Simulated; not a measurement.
CoO (NiAs type, P6_3/mmc) under volume change, PBEsol (plane waves, PAW), shape and atoms relaxed at each volume.

```
V (Å³/atom)  E − E(relaxed) (meV/atom)  P (GPa)
-----------  -------------------------  -------
7.964                             54.4    24.09
8.226                             22.8    14.71
8.489                              5.4     6.77
8.751                              0.0     0.00
9.014                              4.9    -5.80
9.276                             18.5   -10.72
9.539                             39.6   -14.94
```

**Question.** What does a third-order Birch–Murnaghan fit give for V₀, B₀ and B′?

**Answer.** V₀ = 8.75 Å³/atom, B₀ = 208 GPa, B′ = 4.3.

The start of the workflow was typed in or built on a structure type; neither database checked (COD, Materials Project) lists it. It is not the phase usual at ambient conditions (space group No. 225). The cell was relaxed with PBEsol under the symmetry of its start, as lowered by the spin order; its stability against distortions is not shown here. The final state is antiferromagnetic, chosen from 5 collinear starts compared on coarse meshes (ties went to the first, and starts can fall back to one state), not a proven ground state. No Hubbard U is applied.

Potentials: the earlier of the program's two PAW sets. The files were generated under PBE; for other functionals the program regenerates the frozen cores, and for LDA and PBEsol the local potential too.
